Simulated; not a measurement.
InGaN$_{2}$ in space group P3m1 (No. 156; In on 1a, Ga on 1c, N on 1c, N on 1a) at seven volumes, LDA in a plane-wave PAW code, shape and atoms relaxed at each. One row is withheld.

```json
[
 {"V (Å³/atom)": "11.844", "P (GPa)": "19.22", "gap on the k-mesh (eV)": "0.75"},
 {"V (Å³/atom)": "12.235", "P (GPa)": "11.75", "gap on the k-mesh (eV)": "0.66"},
 {"V (Å³/atom)": "12.625", "P (GPa)": "5.40", "gap on the k-mesh (eV)": "0.56"},
 {"V (Å³/atom)": "13.015", "P (GPa)": "0.00", "gap on the k-mesh (eV)": "0.46"},
 {"V (Å³/atom)": "13.406", "P (GPa)": "-4.59", "gap on the k-mesh (eV)": "0.36"},
 {"V (Å³/atom)": "13.796", "P (GPa)": "?", "gap on the k-mesh (eV)": "?"},
 {"V (Å³/atom)": "14.187", "P (GPa)": "-11.78", "gap on the k-mesh (eV)": "0.15"}
]
```

**Question.** Fit the shown pressures and predict the withheld one.

**Answer.** P = (3/2)B₀(x^(7/2) − x^(5/2))[1 + (3/4)(B′ − 4)(x − 1)] with x = (V₀/V)^(2/3). Least squares on the six rows gives V₀ = 13.016 Å³/atom, B₀ = 165 GPa, B′ = 4.42. At V = 13.796, x = 0.9619 and P = -8.45 GPa. The run itself gave -8.48 GPa.

**Question.** Do the same for the gap.

**Answer.** A parabola in y = ln(V/V₀) gives E_g = 0.46 + (-3.4)y + (-3)y² eV; at y = 0.0582 that is 0.26 eV. The run gave 0.26 eV.

The first step of the workflow began from a Materials Project structure, measured or hypothetical; the Crystallography Open Database copy checked does not list it. With In and Ga taken as one species the cell has the higher symmetry P6_3mc, so it may be an ordered model of a mixed-site phase. Its standing as an ambient phase is unchecked. Symmetry was held in the LDA relaxation; of distortions, only those at the zone centre were tested. Scalar-relativistic: spin–orbit coupling is off unless named, which matters more the heavier the elements.

Potentials: the later of the program's two PAW sets.
